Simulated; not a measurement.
LiTaO₃:
```xyz
10
Lattice="2.5679 1.4826 4.5986 -2.5679 1.4826 4.5986 0.0000 -2.9651 4.5986" Properties=species:S:1:pos:R:3 pbc="T T T"
Li     0.0000     0.0000     3.8993
Li     0.0000     0.0000    10.7972
Ta     0.0000     0.0000    13.7893
Ta     0.0000     0.0000     6.8914
O      1.0035    -1.3186     7.8452
O     -1.6437    -0.2098     7.8452
O      0.6402     1.5284     7.8452
O     -0.6402    -1.4368     5.5459
O      1.5644     0.1640     5.5459
O     -0.9242     1.2728     5.5459
```

Relaxed with r²SCAN.

Question: Give the optical modes at the zone centre with their infrared and Raman activity from DFPT, DFT-r²SCAN with PAW potentials.

Answer: Transverse frequencies, without the LO–TO term; a row sums one degenerate level.

```csv
ω (cm⁻¹),degeneracy,IR ((D/Å)²/amu),Raman (Å⁴/amu),activity,symmetry
145,2,45.44,41,IR+Raman,E
182,1,0.00,0,silent,A2
204,2,0.53,22,IR+Raman,E
212,1,58.97,210,IR+Raman,A1
256,2,30.04,5.6,IR+Raman,E
265,1,0.16,25,IR+Raman,A1
294,1,0.00,0,silent,A2
317,2,28.66,69,IR+Raman,E
369,1,0.94,25,IR+Raman,A1
370,2,31.53,13,IR+Raman,E
384,2,2.94,60,IR+Raman,E
390,1,0.00,0,silent,A2
461,1,0.00,0,silent,A2
463,2,2.26,49,IR+Raman,E
587,2,87.46,130,IR+Raman,E
596,1,52.60,650,IR+Raman,A1
668,2,0.51,34,IR+Raman,E
920,1,0.00,0,silent,A2
```

Question: How high does the top mode go among those that the LO–TO term moves?

Answer: 850 cm⁻¹ for q along x, 850 cm⁻¹ for q along y, 853 cm⁻¹ for q along z.

Space group R3c. The r²SCAN relaxation kept the symmetry of its start; of distortions, only those at the zone centre were tested. No spin polarisation was allowed. Scalar-relativistic: spin–orbit coupling is off unless named, which matters more the heavier the elements.

Potentials: the earlier of the program's two PAW sets.
